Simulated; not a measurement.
Relaxed ZrSe$_{2}$ (CdI2 type):

```
CELL_PARAMETERS angstrom
      3.73512     0.00000     0.00000
     -1.86756     3.23471     0.00000
      0.00000     0.00000     6.03104
ATOMIC_POSITIONS crystal
  Zr 0.00000 0.00000 0.00000
  Se 0.33333 0.66667 0.26509
  Se 0.66667 0.33333 0.73491
```

In this cell atom 1 (Zr, nearest neighbour Se at 2.684 Å; its periodic images, 3.7 Å or more away, move with it) is moved by s along Cartesian z, unit vector (0.000, 0.000, 1.000); all other atoms and the cell stay fixed.

Computed with PBE-D3(BJ) (plane waves to 420 eV, PAW, scalar-relativistic). k mesh 12×12×6 (Γ-centred), Fermi-Dirac smearing 0.05 eV. Energies are smeared free energies. With partly filled bands, energies and forces of such displacements shift with the k mesh and the smearing. At this level the bands of ZrSe2 touch or barely overlap; measurements give the solid a gap. The PAW data are the program's earlier set. ZrSe2 is run without spin polarisation. ZrSe2 was relaxed with its symmetry unable to fall. ΔE is measured from the undisplaced structure. The last digit holds for this mesh only.

```csv
s (Å),ΔE (meV/cell)
-0.270,489.2
-0.216,311.7
-0.162,174.6
-0.108,withheld
-0.054,19.3
0.000,0.0
0.054,19.3
0.108,withheld
0.162,174.6
0.216,311.7
0.270,489.2
```

Question: Fit an even polynomial form (powers 2, 4) to the given rows and predict ΔE at s = 0.108.

Answer: Least squares on the 9 given rows: ΔE = (6624)·s² + (1193)·s⁴, in meV/cell with s in Å; root-mean-square residual 0.04 meV/cell. At 0.108 the fit gives 77.4 meV/cell; the calculation gives 77.4 meV/cell, the same to the digits shown. The quadratic term alone would give 77.3 meV/cell.

(A displaced cell: forces are minus the slopes of the energy, force constants its curvatures, and phonons follow from these.)
